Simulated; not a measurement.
**Is this Sn2Ge3 stable against decomposition?**

Level of theory: DFT PBE, scalar-relativistic, plane waves, PAW. All cells share a 420 eV cutoff and Γ-centred k meshes spaced at most about 0.3 Å⁻¹ (about 0.25 or finer for metals, 2π included). No spin polarisation.

Energies over the elements count from the elements' standard structures at the same level, with no fitted energy shifts. The references include grey tin.

All energies are static (0 K, no zero-point motion).

The competitors are the elements and 3 reference phases of this chemical system (from databases or known types: Sn3Ge, SnGe, SnGe2), relaxed at the same level; other known phases may be missing.

The candidate was reached from: random cell.

Space group P6/mmm (No. 191). a = 4.828 Å, b = 4.828 Å, c = 8.573 Å, α = 90.00°, β = 90.00°, γ = 120.00°
```json
{"atom": "Sn", "site": "2e", "symmetry": "6mm", "x": "0.0000", "y": "0.0000", "z": "0.6886"}
{"atom": "Ge", "site": "2c", "symmetry": "-6m2", "x": "0.3333", "y": "0.6667", "z": "0.0000"}
{"atom": "Ge", "site": "1a", "symmetry": "6/mmm", "x": "0.0000", "y": "0.0000", "z": "0.0000"}
```

Q: Where does it stand against these competitors?

A: Not stable. Its formation energy is 0.700 eV/atom. The lowest competing mixture at this composition is this:

| phase | space group | source | share of atoms | ΔE_f (eV/atom) |
| --- | --- | --- | --- | --- |
| Sn | - | element | 0.4000 | 0.000 |
| Ge | - | element | 0.6000 | -0.0032 |

The lowest database cell of Ge (-0.0032) lies slightly below the reference, hence the non-zero entry.

The mixture lies at -0.002 eV/atom, and the candidate lies 0.70 eV/atom above it. The candidate matches no cell in the subsets of the Crystallography Open Database and the Materials Project at hand. The margin is far too high for a likely synthesis.
